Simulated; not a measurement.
# Relaxation of SiI2

All numbers below come from DFT PBE, scalar-relativistic, plane waves, PAW. Settings: 420 eV cutoff, 9×9×4 k-mesh, Gaussian smearing of 0.02 eV, no spin polarisation.

What was changed in PbI2: Pb → Si on all its sites, cell and atoms relaxed.

Command:

```bash
dft run input.yaml --threads 1 --pin off --max-ram 1331MiB --backend cpu --events-out ev --progress --plain --runs-dir out
```

Input:

```yaml
crystal:
  lattice:
    - [4.4135641305, 0.0, 0.0]
    - [-2.2067820652, 3.8222586582, 0.0]
    - [0.0, 0.0, 7.2585130625]
  atoms:
    - { symbol: Si, position: [0.0, 0.0, 0.0] }
    - { symbol: I, position: [0.3333333333, 0.6666666667, 0.2412177328] }
    - { symbol: I, position: [0.6666666667, 0.3333333333, 0.7587822672] }
basis:
  ecutwfc: 420
kpoints:
  mp_grid: { grid: [9, 9, 4] }
hamiltonian:
  xc: pbe
scf:
  occupations: { method: gaussian, width: 0.02 }
output:
  forces: true
  stress: true
  eigenvalues: true
relax:
  adjacent_minimum: "off"
  f_tol: 0.01
  max_steps: 60
  cell: { stress_tol: 0.1 }
```

F is the free energy. Steps run on the plane waves of an earlier cell, but the last one, and at times one on the way, on a freshly chosen basis, so a repeated geometry can differ a little in energy.

Steps:

```
step F − F(1) (eV) largest force component (eV/Å) V (Å³/atom) P (GPa)
   1         0.0000                           0.485       40.817    -2.51
   2        -0.1144                           0.042       39.236    -0.52
   3        -0.1333                           0.038       37.686     0.12
   4        -0.1341                           0.004       37.678     0.05
   5        -0.1345                           0.005       37.867     0.04
   6        -0.1354                           0.002       38.770     0.02
   7        -0.1355                           0.001       39.092     0.01
   8        -0.1351                           0.001       39.092     0.01
```

Relaxed structure:

```
CELL_PARAMETERS angstrom
4.21095 0.00000 0.00000
-2.10548 3.64679 0.00000
0.00000 0.00000 7.63693
ATOMIC_POSITIONS crystal
Si 0.00000 0.00000 0.00000
I 0.33333 0.66667 0.22223
I 0.66667 0.33333 0.77777
```

It takes space group P-3m1 (No. 164, trigonal). The conventional cell has a = 4.211 Å, b = 4.211 Å, c = 7.637 Å, α = 90.00°, β = 90.00°, γ = 120.00°. Si (site symmetry -3m) has 6 I at 2.96 Å as nearest neighbours. Around I (site symmetry 3m) lie 3 Si at 2.96 Å.

The run converged. The run took roughly 2 core-minutes.